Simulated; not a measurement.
Mg2Al2Se5:
```xyz
9
Lattice="3.8714 0.0000 0.0000 -1.9357 3.3527 0.0000 0.0000 0.0000 16.0817" Properties=species:S:1:pos:R:3 pbc="T T T"
Mg     0.0000     2.2352     9.6275
Mg     1.9357     1.1176     6.4542
Al     0.0000     2.2352     2.7530
Al     1.9357     1.1176    13.3287
Se     1.9357     1.1176     1.7025
Se     0.0000     2.2352    14.3792
Se     1.9357     1.1176    11.0445
Se     0.0000     2.2352     5.0372
Se     0.0000     0.0000     8.0408
```

Relaxed with r²SCAN+D4.

Problem. Give charges and volumes of the independent atoms from Bader basins, DFT-r²SCAN+D4 with PAW potentials.

Solution. 

| atom | Bader charge (e) | Bader volume (Å³) |
|---|---|---|
| Mg1 | +1.69 | 5.9 |
| Al3 | +2.21 | 6.5 |
| Se5 | -1.49 | 39.3 |
| Se7 | -1.58 | 35.4 |
| Se9 | -1.65 | 34.2 |

Space group P-3m1. The workflow started from a Materials Project entry (that database holds measured and hypothetical structures alike); the Crystallography Open Database copy checked does not list it. Whether it is the stable phase at ambient conditions was not checked. The cell was relaxed with r²SCAN+D4 under the symmetry of its start; whether a distortion lowers the energy is not shown.

Potentials: the later of the program's two PAW sets.
